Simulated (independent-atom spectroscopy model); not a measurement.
Dy₂Sn₂O₇: electron backscattering and penetration

Material: Dy₂Sn₂O₇, density 7.979 g/cm³ (from a DFT-relaxed cell). Monte Carlo simulation with 6000 electron tracks, free-atom Dirac elastic cross sections and the Joy-Luo stopping power; no straggling, secondaries or channelling.

Beam tilt 0° from the normal.

| beam (keV) | backscatter coefficient | mean exit energy / beam energy | depth holding 99 % of tracks (nm) | median deposition depth (nm) | radius holding 90 % of exits (nm) |
| --- | --- | --- | --- | --- | --- |
| 7 | 0.35 | 0.73 | 230 | 68 | 110 |
| 15 | 0.38 | 0.73 | 750 | 220 | 400 |
| 50 | 0.39 | 0.74 | 5300 | 1600 | 2900 |

Run: 1.7 s of CPU time on 1 thread of Intel(R) Xeon(R) Processor @ 2.60GHz (shared host), peak memory 0.87 GiB.
